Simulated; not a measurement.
The relaxed structure here is a generated cell of TaAs: the first start was made by placing the elements on the sites of a structure type, and the end was not matched to a known phase here, so it may be hypothetical. Known forms of TaAs include space group No. 109.

The end point of a relaxation of TaAs. Space group R3m (No. 160), AFLOW prototype AB_hR6_160_b_b (B13, as in NiS). All values below come from PBE (plane waves to 420 eV, PAW, scalar-relativistic).

```cif
data_As3Ta3
_chemical_formula_sum 'Ta3 As3'
_space_group_name_H-M_alt 'P 1'
_space_group_IT_number 1
_cell_length_a 6.59130
_cell_length_b 6.59130
_cell_length_c 6.59130
_cell_angle_alpha 116.992
_cell_angle_beta 116.992
_cell_angle_gamma 116.992
loop_
_space_group_symop_operation_xyz
  'x, y, z'
loop_
_atom_site_label
_atom_site_type_symbol
_atom_site_fract_x
_atom_site_fract_y
_atom_site_fract_z
_atom_site_occupancy
Ta1 Ta 0.97945 0.97945 0.73190 1
Ta2 Ta 0.97945 0.73190 0.97945 1
Ta3 Ta 0.73190 0.97945 0.97945 1
As1 As 0.28271 0.28271 0.63058 1
As2 As 0.28271 0.63058 0.28271 1
As3 As 0.63058 0.28271 0.28271 1
```

```yaml
volume_per_atom: 21.08 Å³
band_gap: zero (metallic)
Density of states at the Fermi level: about 0.76 states/eV/atom (0.05 eV Fermi–Dirac broadening, 14×14×14 k-mesh)
shortest_distances: As–Ta 2.65 Å; Ta–Ta 2.78 Å; As–As 3.47 Å
k-mesh: 14×14×14
```

Band energies at high-symmetry points (eV from the Fermi level; labels of this space group; no spin-orbit coupling), from −5 eV up to 3.1 eV:

```
point                                                                                               energies
-----  -----------------------------------------------------------------------------------------------------
Γ            -4.45 -3.73 -2.48 -2.47 -2.47 -1.91 -1.91 -1.26 -0.70 -0.02 -0.02 1.26 1.26 1.64 2.05 2.10 2.10
L        -4.91 -4.42 -4.17 -3.40 -3.37 -2.76 -2.34 -1.95 -1.32 -0.55 0.02 0.78 1.15 1.35 2.06 2.34 2.46 2.80
T      -4.83 -4.83 -4.02 -3.78 -3.78 -2.52 -1.91 -1.91 -1.64 -0.64 -0.02 -0.02 1.32 1.32 2.36 2.36 2.71 2.88
P0      -4.66 -4.66 -4.46 -3.18 -2.97 -2.97 -1.86 -1.75 -1.75 -0.54 -0.54 0.94 1.44 1.44 1.93 2.37 2.37 2.79
P2      -4.66 -4.66 -4.46 -3.18 -2.97 -2.97 -1.86 -1.75 -1.75 -0.54 -0.54 0.94 1.44 1.44 1.93 2.37 2.37 2.79
F            -3.68 -3.29 -2.54 -2.21 -2.07 -1.66 -1.30 -1.22 -0.85 -0.58 -0.36 0.80 1.04 1.53 1.65 2.48 2.55
```

No spin polarisation in the result.

The run could not lower the symmetry of its start; a shaken copy of this end point relaxes with PBE to P-6m2 (No. 187), 0.45 eV/atom lower.
